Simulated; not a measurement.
# ThB in the CrB-type structure: a workflow

Level of theory: DFT, PBEsol, scalar-relativistic, no spin polarisation; plane waves to 420 eV with PAW datasets, 10×10×10 k-mesh, Gaussian smearing of 0.05 eV. The datasets are the program's generated set soft_2.

This is a trial structure made by placing the elements on a prototype's sites, so it needn't be the stable form.

The first cell:

```
Th B
1.0
     2.00957   -5.31036    0.00000
     2.00957    5.31036    0.00000
     0.00000    0.00000    3.96030
Th B
2 2
Cartesian
  2.0096 -3.7677 0.9901
  2.0096 3.7677 2.9702
  2.0096 -0.6797 0.9901
  2.0096 0.6797 2.9702
```

The first steps of the search for zero pressure:

| run | level | k-mesh | kind | V (Å³/atom) | P (GPa) | gap on the mesh (eV) |
| --- | --- | --- | --- | --- | --- | --- |
| 1 | PBEsol | 6×6×6 | fixed cell | 21.13 | -14.8 | metal |

At which volume does PBEsol reach zero pressure?

About 19.6 Å³/atom, about 7 % under the start.

The steps that followed:

| run | level | k-mesh | kind | V (Å³/atom) | P (GPa) | E − E(final) (meV/atom) | gap on the mesh (eV) |
| --- | --- | --- | --- | --- | --- | --- | --- |
| 2 | PBEsol | 6×6×6 | shape and atoms relaxed, volume fixed | 21.13 | -4.0 | – | metal |
| 3 | PBEsol | 6×6×6 | shape and atoms relaxed, volume fixed | 20.56 | -2.7 | – | metal |
| 4 | PBEsol | 6×6×6 | shape and atoms relaxed, volume fixed | 19.60 | 0.3 | – | metal |
| 5 | PBEsol | 10×10×10 | shape and atoms relaxed, volume fixed | 19.60 | -0.1 | 0.0 | metal |

The cell is relaxed to zero pressure at this level.

The final structure (symmetry read at 0.01 Å). Symmetry: Cmcm, No. 63, orthorhombic system. Conventional cell: a = 3.662 Å, b = 13.245 Å, c = 3.233 Å, α = 90.00°, β = 90.00°, γ = 90.00°. Th (site symmetry m2m) has 6 B at 2.70 to 2.76 Å as nearest neighbours. B (site symmetry m2m) has 2 B at 1.76 Å as nearest neighbours. (Neighbours are counted to 15 % beyond the shortest distance.)

```
atom  site  symmetry       x       y       z
  Th    4c       m2m  0.0000  0.1239  0.7500
   B    4c       m2m  0.0000  0.4737  0.7500
```

At the final geometry the gap, band path included, is zero (metallic). The equation of state gives B0 = 59 GPa. Against the elements' standard states, run alike and uncorrected, the formation energy is -0.29 eV/atom. The runs in the table took roughly 4 core-minutes.

Scalar-relativistic only: spin–orbit splittings of the heavy atoms' levels are missing.
